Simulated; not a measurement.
Problem. BeF$_{2}$ in space group P3_121 (No. 152; Be on 3a, F on 6c) is relaxed with PBEsol (plane waves, PAW). What lattice parameters of the conventional cell result?

Solution. a = 4.757 Å, c = 5.206 Å.

Problem. Give the free coordinates with the occupied sites.

Solution. In one choice of origin and axes:

```json
[
 {"atom": "Be", "site": "3a", "symmetry": ".2.", "x": "0.5302", "y": "0.5302", "z": "0.0000"},
 {"atom": "F", "site": "6c", "symmetry": "1", "x": "0.4151", "y": "0.2679", "z": "0.2143"}
]
```

Problem. Is it a metal or does it have a gap at this level?

Solution. A gap of 8.38 eV, indirect.

The workflow started from a Materials Project entry (that database holds measured and hypothetical structures alike); the Crystallography Open Database files this formula in space group No. 152, but the cells were not matched. Whether it is the stable phase at ambient conditions was not checked. The PBEsol relaxation kept the symmetry of its start; its stability against distortions is not shown here.

Potentials: the earlier of the program's two PAW sets. The files were generated under PBE; for other functionals the program regenerates the frozen cores, and for LDA and PBEsol the local potential too.
